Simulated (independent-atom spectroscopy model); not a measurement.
X-ray fluorescence of Cs₂ZnH₄

Material: Cs₂ZnH₄, density 3.605 g/cm³ (from a DFT-relaxed cell). Calculated with the Sherman equation for a thick sample under monochromatic light: primary fluorescence only, ideal detector. Only a fixed set of main lines is modelled (Kα, Kβ; from Sc Lℓ, Lη, Lα, Lβ1-4,6,15, Lγ1-3; from Gd Mα and Mβ, which are rough), and Siegbahn partners within 80 eV are merged at their weighted mean. Lines under 1 keV or 0.3 % are left out.

Input settings:

```yaml
task: "xrf"
elements: ["Cs", "Zn", "H"]
counts: [2, 1, 4]
density: 3.605   # g/cm^3
photon_energy: 12.0   # keV
incidence_angle: 60   # deg
take_off_angle: 40   # deg
```

Conditions: 12 keV photons, incidence 60°, take-off 40° from the surface.

```tsv
energy (keV)	assignment	relative intensity	depth (μm)
3.795	Cs Lℓ	0.60	3.3
4.285	Cs Lα1,2	20.2	4.3
4.620	Cs Lβ1	13.3	4.9
4.690	Cs Lβ3,4	6.4	5.1
4.935	Cs Lβ2,15	4.1	5.6
5.281	Cs Lγ1	1.3	3.0
5.549	Cs Lγ2,3	0.74	2.6
8.631	Zn Kα1,2	100.0	5.9
9.572	Zn Kβ1,3	16.5	7.1
```

The depth is the 1/e sampling depth of each line in this geometry.

Task: How do the shares of the listed intensity compare with the atomic fractions?

Result: Zn: 71.4 % of the intensity, 14.3 % of the atoms; Cs: 28.6 % of the intensity, 28.6 % of the atoms. Excitation, fluorescence yield and absorption in the matrix differ from line to line. No peak is listed for H (not excited, outside the range or under the cut).
